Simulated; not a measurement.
## LiCaPb: input and output

input.yaml

```yaml
crystal:
  lattice:
    - [2.503145, 4.335571, 0.0]
    - [-2.503145, 4.335571, 0.0]
    - [0.0, 0.0, 11.15328]
  atoms:
    - { symbol: Ca, position: [0.0, 0.0, 0.3342] }
    - { symbol: Ca, position: [0.0, 0.0, 0.6658] }
    - { symbol: Ca, position: [0.0, 0.0, 0.0] }
    - { symbol: Li, position: [0.6667, 0.6666, 0.208] }
    - { symbol: Li, position: [0.6666, 0.6667, 0.792] }
    - { symbol: Li, position: [0.3333, 0.3334, 0.5] }
    - { symbol: Pb, position: [0.3333, 0.3334, 0.1533] }
    - { symbol: Pb, position: [0.3334, 0.3333, 0.8467] }
    - { symbol: Pb, position: [0.6667, 0.6666, 0.5] }
  symmetry: { tolerance: 0.0003 }
kpoints:
  mp_grid: { grid: [8, 8, 3], shift: [0, 0, 0] }
  band_path:
    path:
      - [0.0, 0.0, 0.0]
      - [3.8e-07, -0.5, 0.0]
      - [0.33333372, -0.33333333, 0.0]
      - [0.0, 0.0, 0.0]
      - [0.0, 0.0, 0.5]
      - [3.8e-07, -0.5, 0.5]
      - [0.33333372, -0.33333333, 0.5]
      - [0.0, 0.0, 0.5]
    npoints: 7
magnetization:
  spin_polarized: false
scf:
  occupations: { method: fermi_dirac }
  lower_state_search: "off"
  max_iter: 200
hamiltonian:
  pseudopotentials: { kind: paw }
  xc: r2scan
basis:
  ecutwfc: 500
  fft_grid_basis: typed
output:
  forces: true
  stress: true
  eigenvalues: true
  bader: true
  populations: true
  elf: true
  write_potential: true
  volumetric_format: npy
  dos:
    e_range: [-12, 8]
    de: 0.05
    projected: { site_lists: { Ca: [Ca], Li: [Li], Pb: [Pb] } }
checkpoint:
  read: saved_state
```

The saved state is an earlier solution for the same cell, perhaps on another mesh. 

Output (shortened):

```
Warning: the atoms were moved onto the symmetric positions of the space group found under crystal.symmetry.tolerance 3.0e-4 (fractional; no operation is sought that the atoms, as they stand in a round, miss by more than twice it, and no atom is moved by as much as it), and the run uses the moved positions.
Pseudopotentials: kind: paw
Pseudopotential: Ca, paw, valence charge 10, recommended cutoff 500 eV (meta_gga), Ca.paw
Pseudopotential: Li, paw, valence charge 3, recommended cutoff 500 eV (meta_gga), Li.paw
Pseudopotential: Pb, paw, valence charge 14, recommended cutoff 500 eV (meta_gga), Pb.paw
Functional definition: r2SCAN
  exchange = r2scan_x(k0 = k0, k1 = k1, a1 = a1)
  correlation = r2scan_c
Crystal: 9 atoms, lattice volume = 242.083 Å³
Basis set: ecut = 500 eV, 6143 PW (Γ), exchange–correlation on 160×160×360 points (64 copies of the dense FFT grid, shifted against one another)
Bands: 50, of which v1, the nominal top of the filled ones, is band 41 counted from 1 (40 counted from 0)
Symmetry: 12 space group operations
Space group: P-6m2 (ITA 187), of the structure as read, at distance tolerance 1.9e-3 Å
k-points: 20 of 192 (time reversal used)
Initial density: read from a saved state, or passed on in memory by an earlier SCF of this step, an earlier step, the calling program or the single point that the run made first
Functional: x = r2scan, c = r2scan; τ floored in thin density (d = 2e-4 eV/Å³)
Free energy (F): -41848.3553 eV
Harris-Foulkes:  -41848.3553 eV  (|F-HF|=1.13e-8)
Internal energy: -41848.2560 eV  (E = F + TS)
E sigma→0 (E₀):  -41848.3057 eV
Entropy (-TS):   -0.0993 eV (-11.034 meV/atom)
Fermi energy:    6.6006 eV
--- Forces (eV/Å), atoms counted from 1 ---
  atom   1  Ca     0.0000     0.0000     0.0356
  atom   2  Ca     0.0000     0.0000    -0.0356
  atom   3  Ca     0.0000     0.0000     0.0000
  atom   4  Li     0.0000     0.0000    -0.1429
  atom   5  Li     0.0000     0.0000     0.1429
  atom   6  Li     0.0000     0.0000     0.0000
  atom   7  Pb     0.0000     0.0000    -0.0630
  atom   8  Pb     0.0000     0.0000     0.0630
  atom   9  Pb     0.0000     0.0000     0.0000
--- Stress (GPa, compression-positive) ---
       -1.1622       0.0000       0.0000
        0.0000      -1.1622       0.0000
        0.0000       0.0000      -1.5049
  P = ⅓ Tr σ = -1.2764 GPa (-12.764 kbar)
--- Löwdin populations: 9 sites ---
  site symbol       q [e]
     0     Ca      8.4633
     1     Ca      8.4633
     2     Ca      8.4207
     3     Li      2.4810
     4     Li      2.4810
     5     Li      2.4771
     6     Pb     15.5771
     7     Pb     15.5771
     8     Pb     15.9721
  spilling = 0.0134 (of n_electrons = 81.0000)
--- Bader charges: 9 sites ---
  site symbol  charge [e]  shift [e]
     0     Ca      1.3256     0.0000
     1     Ca      1.3256     0.0000
     2     Ca      1.3600     0.0000
     3     Li      0.8476     0.0004
     4     Li      0.8476     0.0004
     5     Li      0.8536     0.0004
     6     Pb     -1.9948     0.0004
     7     Pb     -1.9947     0.0004
     8     Pb     -2.5703     0.0005
```

Total energies depend on the potentials used, so only differences within one code and one set of settings carry meaning.

Origin: a database entry at a rescaled volume.

Timing: the run behind this (9 atoms in its input) took 2.1 min of wall time on one thread (processor not recorded). The program was a development build.
